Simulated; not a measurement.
The runs began from a structure in Materials Project; this end point is another cell, not compared with measured phases.

A relaxed structure of BaF2. Space group R3m (No. 160). All values below come from PBE (plane waves to 420 eV, PAW, scalar-relativistic).

Space group R3m, hexagonal axes (No. 160); a = b = 4.2450 Å, c = 22.7669 Å, α = β = 90.00°, γ = 120.00°

| atom | site | symmetry | x | y | z |
|---|---|---|---|---|---|
| F | 3a | 3m | 0.0000 | 0.0000 | 0.9428 |
| Ba | 3a | 3m | 0.0000 | 0.0000 | 0.5557 |
| F | 3a | 3m | 0.0000 | 0.0000 | 0.6766 |
| Ba | 3a | 3m | 0.0000 | 0.0000 | 0.0577 |
| F | 3a | 3m | 0.0000 | 0.0000 | 0.8335 |
| F | 3a | 3m | 0.0000 | 0.0000 | 0.4338 |
(The calculation used a cell of 6 atoms; values per cell refer to that cell.)

**Question.** Predict the band gap from PBE.

**Answer.** 5.00 eV, direct at Γ (no spin-orbit coupling).

No spin polarisation in the result.

The run could not lose the symmetry of its start.

It was reached from a disturbed copy of a Fm-3m (No. 225) cell (fluorite type), against which it lies +0.171 eV/atom.
